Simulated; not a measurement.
Polymorphs of As, each relaxed with LDA in a plane-wave PAW code:

A: A7 (α-As type) (R-3m)
a = b = 3.760 Å, c = 9.987 Å, α = β = 90.00°, γ = 120.00°

| atom | site | symmetry | x | y | z |
|---|---|---|---|---|---|
| As | 6c | 3m | 0.0000 | 0.0000 | 0.2305 |

B: Cmce
a = 3.7114 Å, b = 10.7471 Å, c = 4.2342 Å, α = β = γ = 90.00°

| atom | site | symmetry | x | y | z |
|---|---|---|---|---|---|
| As | 8f | m.. | 0.0000 | 0.3873 | 0.4453 |

Rank these by energy per atom at 0 K (lowest first), as LDA gives it.

A (+0 meV/atom), B (+50 meV/atom)

Not the usual ambient phase: B. Weakly bound layers, chains or molecules computed without a dispersion correction, so cells and soft constants are ill determined: B. All cells were relaxed under the symmetry of their starts (and spin orders); stability against distortions was not tested throughout. Scalar-relativistic: spin–orbit coupling is off unless named, which matters more the heavier the elements.

Energies hold the estimated change up to a 700 eV cutoff; steps of a few meV lie near the error of the meshes.

Potentials: the later of the program's two PAW sets.
